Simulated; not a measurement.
The relaxed structure here is a generated cell of Ir: the first start was made by placing the elements on the sites of a structure type, and the end was not matched to a known phase here, so it may be hypothetical. Known forms of Ir include space group No. 225.

The end point of a relaxation of Ir. Method: PBEsol (plane waves to 420 eV, PAW, scalar-relativistic).

```xyz
2
Lattice="0.0000 2.2933 4.8721 1.3292 0.0000 4.8721 1.3292 2.2933 0.0000" Properties=species:S:1:pos:R:3 pbc="T T T"
Ir     1.3292     2.2933     1.2439
Ir     1.3292     2.2933     8.5002
```

Task: Find the space group and the Wyckoff positions (tolerance 0.01 Å).

Result: Space group Fmmm (No. 69); a = 2.658 Å, b = 4.587 Å, c = 9.744 Å, α = β = γ = 90.00°

| atom | site | symmetry | x | y | z |
|---|---|---|---|---|---|
| Ir | 8i | mm2 | 0.0000 | 0.0000 | 0.1277 |

Task: Give the shortest distances between elements (the closest pairs, up to four, under 3.6 Å).

Result: Ir–Ir 2.49 Å.

```json
{
  "volume_per_atom": "14.85 Å³",
  "band_gap": "no gap (metallic)",
  "Density of states at the Fermi level": "about 1.2 states/eV/atom (0.05 eV Fermi–Dirac broadening, 21×21×21 k-mesh)"
}
```

No spin polarisation in the result.

The run could not lose the symmetry of its start, so the end can be a saddle point.
